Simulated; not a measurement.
Input file for the unnamed code:

Unnamed-code input:
```yaml
crystal:
  lattice:
    - [4.1353747143, 0.0, 0.0]
    - [0.0, 4.1353747143, 0.0]
    - [0.0, 0.0, 4.1353747143]
  atoms:
    - { symbol: Ca, position: [0.5, 0.5, 0.5] }
    - { symbol: B, position: [0.0, 0.0, 0.2973863094] }
    - { symbol: B, position: [0.0, 0.0, 0.7026136906] }
    - { symbol: B, position: [0.2973863094, 0.0, 0.0] }
    - { symbol: B, position: [0.7026136906, 0.0, 0.0] }
    - { symbol: B, position: [0.0, 0.2973863094, 0.0] }
    - { symbol: B, position: [0.0, 0.7026136906, 0.0] }
kpoints:
  mp_grid: { grid: [5, 5, 5] }
hamiltonian:
  xc: hse06
  pseudopotentials: { kind: paw }
scf:
  occupations: { method: fixed }
checkpoint: { read: static.run }
output: { bader: true, populations: true }
```

Output (shortened):

```
WARN checkpoint.read: basis.xc_grid differs: saved 2, current 1 (points along each axis for each point of the dense box …
WARN checkpoint.read: where the exact-exchange loop starts from the saved orbitals it accepts no state on its first cycle, because this run solves another …
Pseudopotentials: kind: paw
Pseudopotential: Ca, paw, valence charge 10
Pseudopotential: B, paw, valence charge 3
Functional definition: HSE06
davidson cushion auto → on  (no smearing: the cushion is to keep the highest requested band from converging to the state above it …
Crystal: 7 atoms, lattice volume = 70.720 Å³
Basis set: ecut = 420 eV, 1357 PW (Γ)
Bands: 21, of which v1, the nominal top of the filled ones, is band 14 counted from 1 (13 counted from 0)
Symmetry: 48 space group operations
Space group: Pm-3m (ITA 221), of the structure as read, at distance tolerance 4.1e-5 Å
k-points: 10 of 125
PAW frozen core: Ca, regenerated for the run's functional, and the local potential with it
PAW frozen core: B, regenerated for the run's functional, and the local potential with it
Initial density: read from a saved state, or passed on in memory by an earlier SCF of this step, an earlier step, the calling program or the single point that …
Initial wavefunctions: those read from a saved state, or passed on in memory by an earlier step or the calling program
Eigensolver: davidson
Functional: x = pbe(κ = 0.804, μ = 0.2195149727645171) + 0.25 (exact − pbe) at short range (hse, ω = 0.20786987370883472 Å⁻¹), c = pbe(β = 0.06672455060314922); HSE06 as pw.x's `hse` composes it (authors' and Libxc's form: `xc: wpbeh`)
Exchange kernel: α = 0.2500, screened, ω = 0.2079 Å⁻¹, Wigner–Seitz truncation, v(0) = 1045.8316 eV·Å³, q-mesh 5×5×5, nearest image of the exchange supercell L …
Frozen-core exchange: fock
iter 1 solved again at ethr=3.71e-10 eV; its pass at ethr=1.00e-1 eV (dr2=1.04e-7 eV) is discarded
SCF iter   1: F=—  HF=-2756.778428 eV  |F-HF|=—  |Δ(HF+E_count)|=         —  Δρ=1.50e-5  dr2=2.84e-7  ethr=3.71e-10  ⟨swp⟩=5.8  Hψ=1071  notcnv=0
preconditioner: auto → none
SCF iter   2: F=-2756.778428 eV  HF=-2756.778428 eV  |F-HF|=1.04e-8  |Δ(HF+E_count)|=   1.06e-7  Δρ=4.83e-6  dr2=4.16e-8  ethr=3.71e-10  ⟨swp⟩=3.6  Hψ=624  notcnv=0
SCF 1 converged in 2 iterations: F = -2756.778428 eV  dr2 = 4.16e-8
hybrid outer 1: dexx = +4.754e-8 eV, tail = 1.10e-6 eV
Crystal: 7 atoms, lattice volume = 70.720 Å³
Initial density: handed on by an earlier stage of this run
Initial wavefunctions: those handed on with the density
Exchange kernel: α = 0.2500, screened, ω = 0.2079 Å⁻¹, Wigner–Seitz truncation, v(0) = 1045.8316 eV·Å³, q-mesh 5×5×5, nearest image of the exchange supercell L …
Frozen-core exchange: fock
SCF iter   1: F=—  HF=-2756.778436 eV  |F-HF|=—  |Δ(HF+E_count)|=         —  Δρ=9.65e-6  dr2=1.50e-7  ethr=1.97e-8  ⟨swp⟩=2.1  Hψ=471  notcnv=0
preconditioner: auto → none
iter 2 solved again at ethr=2.51e-11 eV; its pass at ethr=5.27e-10 eV (dr2=7.02e-9 eV) is discarded
SCF iter   2: F=-2756.778436 eV  HF=-2756.778436 eV  |F-HF|=5.37e-9  |Δ(HF+E_count)|=   5.63e-8  Δρ=3.21e-6  dr2=1.31e-8  ethr=2.51e-11  ⟨swp⟩=2.6  Hψ=1058  notcnv=0
SCF 2 converged in 2 iterations: F = -2756.778436 eV  dr2 = 1.31e-8
hybrid outer 2: dexx = +3.954e-8 eV, tail = 2.72e-8 eV, Δε = 1.03e-3 eV (about 2.12e-4 eV left of the loop's levels)
hybrid SCF converged: 2 outer / 4 inner (+0 warm-up), last move |dexx| = 3.95e-8 eV, tail = 2.72e-8 eV
Stability not checked (fock_operator)
Free energy (F): -2756.778436 eV
Frozen-core exchange: fock
Harris-Foulkes:  -2756.778436 eV  (|F-HF|=5.37e-9)
Internal energy: -2756.778436 eV  (E = F + TS)
E sigma→0 (E₀):  -2756.778436 eV
Fermi energy:    8.124042 eV
--- Per-component energies (eV) ---
  E_band       = -130.870504
  E_kinetic    = 578.719945
  E_local      = -859.015844  (includes V_loc(G=0)·N_el)
  E_nonlocal   = 130.427313
  E_hartree    = 271.752373
  E_xc         = -270.318594
  E_vxc        = -324.561729  (∫ρ·V_xc dr)
  E_exx        = -60.935095  (= α·E_x^exact, valence–valence)
  E_paw        = -1333.714879  (= ΣΔE_a)
  E_vpaw       = -78.074506  (= ΣTr[D̂ρ^β])
  E_aug_tail   = -0.000021  (compensation charges beyond the density's cutoff)
  E_ewald      = -1213.466070
  E_core_change = -0.227564  (= ΣΔE_core)
  E_smearing   =  0.000000  (= −TS)
  E_closure    =  0.000000  (closes the sum)
  Σ components = -2756.778436   (vs F -2756.778436, Δ=-4.55e-13)
  [band-id]    e_kinetic+e_local+e_nonlocal+2·e_hartree+e_vxc+2·e_exx+e_vpaw+e_augmentation_tail = -130.870285   (vs E_band -130.870504, Δ=2.19e-4)
--- Band table (eV; the first three rows and the last of 10) ---
  k-point 0: bands = ["-36.3872", "-15.8986", "-15.8986", "-15.8986", "-8.0916", "0.3530", "0.6117", "0.6117", "0.6117", "2.0492", "2.0492", "7.7689", "7.7689", "7.7689", "11.7368", "11.7368", "11.7368", "12.5706", "12.5706"]
  k-point 1: bands = ["-36.3863", "-15.9221", "-15.8958", "-15.8958", "-7.9507", "-1.2059", "0.7500", "0.7500", "0.9668", "2.1795", "3.7118", "6.7820", "6.7820", "7.8947", "10.0377", "12.5542", "12.5542", "12.8464", "13.8180"]
  k-point 2: bands = ["-36.3848", "-15.9598", "-15.8913", "-15.8913", "-7.6898", "-2.4226", "1.0162", "1.0162", "1.1319", "2.4174", "5.6363", "5.6363", "5.6594", "8.1240", "8.7637", "12.3540", "12.3540", "12.8397", "13.2012"]
  k-point 9: bands = ["-36.3802", "-15.9365", "-15.9353", "-15.9353", "-7.1703", "-1.4834", "-1.4424", "-1.4424", "3.4012", "3.5042", "3.5042", "6.2216", "6.4268", "6.4268", "13.4992", "13.9366", "13.9366", "14.1421", "14.1421"]
  band table: 19 of 19 bands, residual norms ≤ 1.0e-3 eV
  guard bands above this table: 2 of the run's 21 bands. The solve was not asked for them (output.publish_guard_bands: true or output.eigenvalues …
--- Löwdin populations: 7 sites ---
  site symbol       q [e]
     0     Ca      8.1138
     1      B      3.2860
     2      B      3.2860
     3      B      3.2860
     4      B      3.2860
     5      B      3.2860
     6      B      3.2860
  spilling = 0.006076 (of n_electrons = 28.000000)
--- Bader charges: 7 sites ---
  site symbol  charge [e]  shift [e]
     0     Ca      1.5945     0.0000
     1      B     -0.2658     0.0000
     2      B     -0.2658     0.0000
     3      B     -0.2658     0.0000
     4      B     -0.2658     0.0000
     5      B     -0.2658     0.0000
     6      B     -0.2657     0.0000
  shift: an alarm, by how much a part of what the PAW files miss would move the charge. Where it is large, compare
  with a run on PAW files of another source; a small one proves nothing
  estimated error of the sums over rays = 2.2e-4 e
```

Cost: around 50 core-seconds (rough) on shared cores.

The HSE06 relaxation kept the symmetry of its start.

Potentials: the later of the program's two PAW sets.

The unnamed code is a plane-wave DFT program.
